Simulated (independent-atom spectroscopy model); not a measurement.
**LiVSnO₄: electron-excited X-ray lines**

Material: LiVSnO₄, density 4.724 g/cm³ (from a DFT-relaxed cell). Calculated thin-foil intensities (RBEB ionisation, xraylib yields and rates) for an ideal detector. Only a fixed set of main lines is modelled (Kα, Kβ; from Sc Lℓ, Lη, Lα, Lβ1-4,6,15, Lγ1-3; from Gd Mα and Mβ, which are rough), and Siegbahn partners within 80 eV are merged at their weighted mean. Lines under 0.5 % are left out.

Input settings:

```yaml
task: "edx"
elements: ["Li", "V", "Sn", "O"]
counts: [1, 1, 1, 4]
density: 4.724   # g/cm^3
beam_energy: 100.0   # keV
range_end: 40   # keV
```

Conditions: 100 keV beam, spectrum up to 40 keV.

| energy (keV) | assignment | relative intensity |
| --- | --- | --- |
| 0.446 | V Lℓ | 4.8 |
| 0.454 | V Lη | 1.6 |
| 0.511 | V Lα1,2 | 19.0 |
| 0.518 | V Lβ1 | 6.6 |
| 0.525 | O Kα1,2 | 100.0 |
| 0.590 | V Lβ3,4 | 1.7 |
| 3.045 | Sn Lℓ | 1.6 |
| 3.272 | Sn Lη | 0.53 |
| 3.443 | Sn Lα1,2 | 44.0 |
| 3.663 | Sn Lβ1 | 18.5 |
| 3.734 | Sn Lβ3,4 | 7.7 |
| 3.905 | Sn Lβ2,15 | 5.2 |
| 4.132 | Sn Lγ1 | 2.2 |
| 4.376 | Sn Lγ2,3 | 1.5 |
| 4.950 | V Kα1,2 | 45.6 |
| 5.427 | V Kβ1,3 | 6.0 |
| 25.044 | Sn Kα2 | 3.1 |
| 25.271 | Sn Kα1 | 5.9 |
| 28.471 | Sn Kβ1,3 | 1.7 |

No peak is listed for Li: its lines are not excited, lie outside the range or fall under the cut.
